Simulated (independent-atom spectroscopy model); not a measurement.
## Angle-resolved photoemission from 0.32 nm SrTiO₃ on GaAs

Simulated: angle-resolved photoelectron peak ratio of a uniform film on a substrate, with effective attenuation lengths from TPP-2M inelastic mean free paths (nominal band gaps) corrected for elastic scattering by the single-scattering albedo, Dirac-Hartree-Slater cross sections, magic-angle geometry in the dipole approximation. Angles are from the surface normal. Film SrTiO₃ (4.67 g/cm³) on GaAs (5.32 g/cm³), photon energy 1253.6 eV, peaks O 1s (film) and As 3p3/2 (substrate).

Attenuation lengths: 1.30 nm for the film peak in the film, 1.88 nm for the substrate peak in the film and 1.98 nm in the substrate.

The ratio is R = R∞·[1 − exp(−d/(L_f cos θ))]/exp(−d/(L_s cos θ)), with L_f and L_s the first two lengths and R∞ = 1.614 the ratio of the bulk signals, which holds the third.

```csv
emission angle (°),film/substrate ratio
0,0.417
10,0.423
20,0.445
30,0.485
40,0.553
45,0.602
50,0.668
55,0.756
```
